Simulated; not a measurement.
## Relaxation of TiRe

These are results of an electronic-structure code, DFT r2SCAN, scalar-relativistic, plane waves, PAW, not measurements. (500 eV cutoff, 16×16×16 k-mesh, Gaussian smearing of 0.10 eV, no spin polarisation)

What was changed: biaxial strain in the a-b plane, c and atoms relaxed: -2.0 %.

Spin–orbit coupling is left out, which can shift energies with elements as heavy as these.

Command:

```bash
dft run input.yaml --threads 1 --pin off --max-ram 2560MiB --backend cpu --events-out ev --progress --plain --runs-dir out
```

Input:

```yaml
crystal:
  lattice:
    - [3.0414074491, 0.0, 0.0]
    - [0.0, 3.0414074491, 0.0]
    - [0.0, 0.0, 3.1407187127]
  atoms:
    - { symbol: Ti, position: [0.5, 0.5, 0.5] }
    - { symbol: Re, position: [0.0, 0.0, 0.0] }
basis:
  ecutwfc: 500
kpoints:
  mp_grid: { grid: [16, 16, 16] }
hamiltonian:
  xc: r2scan
scf:
  occupations: { method: gaussian, width: 0.1 }
output:
  forces: true
  stress: true
  eigenvalues: true
  write_density: true
  write_potential: true
  elf: true
  volumetric_format: npy
relax:
  adjacent_minimum: "off"
  f_tol: 0.008
  max_steps: 40
  cell: { stress_tol: 0.015, fix: [a, b, gamma] }
```

F is the free energy. Steps run on the plane waves of an earlier cell, but the last one, and at times one on the way, on a freshly chosen basis, so a repeated geometry can differ a little in energy. The held parts of the cell keep their stress, so P needn't end at zero.

Steps:

```
step F − F(1) (eV) largest force component (eV/Å) V (Å³/atom) P (GPa)
   1         0.0000                           0.000       14.526     7.37
   2         0.0001                           0.000       14.761     3.36
   3        -0.0021                           0.000       14.646     5.28
   4        -0.0021                           0.000       14.643     5.33
   5        -0.0022                           0.000       14.643     5.33
```

Relaxed structure:

```xyz
2
Lattice="3.0414 0.0000 0.0000 0.0000 3.0414 0.0000 0.0000 0.0000 3.1659" Properties=species:S:1:pos:R:3 pbc="T T T"
Ti    1.5207    1.5207    1.5830
Re    0.0000    0.0000    0.0000
```

Symmetry: P4/mmm, No. 123, tetragonal system. Conventional cell: a = 3.041 Å, b = 3.041 Å, c = 3.166 Å, α = 90.00°, β = 90.00°, γ = 90.00°. Around Ti (site symmetry 4/mmm) lie 8 Re at 2.67 Å and 4 Ti at 3.04 Å. Re (site symmetry 4/mmm) is surrounded by 8 Ti at 2.67 Å and 4 Re at 3.04 Å.

The run converged. 

Run time: a run of the r2SCAN cell relaxation behind this (2 atoms in its input) took 2.1 min of wall time on one thread of Arm Neoverse V1, with a peak memory of 0.55 GiB. The host was shared with other jobs. The program was a development build.
